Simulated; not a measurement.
A: SnTe (rock salt), a = 6.3702 Å, b = 6.3702 Å, c = 6.3702 Å, α = 90.00°, β = 90.00°, γ = 90.00°
B: CsCl (CsCl type), a = b = c = 4.1403 Å, α = β = γ = 90.00°
C: SiO$_{2}$ (space group Fd-3m), a = b = c = 7.401 Å, α = β = γ = 90.00°

Scan: energy over volume and axial ratio (atoms clamped). All come from one method, each on a k mesh of its own. All were relaxed with their symmetry unable to fall. Spin-orbit coupling is left out. This is a high-temperature form of SiO2.

### Question
Order them by shear modulus C′ = (C11 − C12)/2 (fitted) (highest first) at the level r2SCAN (plane waves to 500 eV, PAW, scalar-relativistic).

### Answer
A (62 GPa), C (31 GPa), B (14 GPa)

(A scan under strain: stresses follow from slopes of the energy per volume, elastic moduli from its curvatures.)
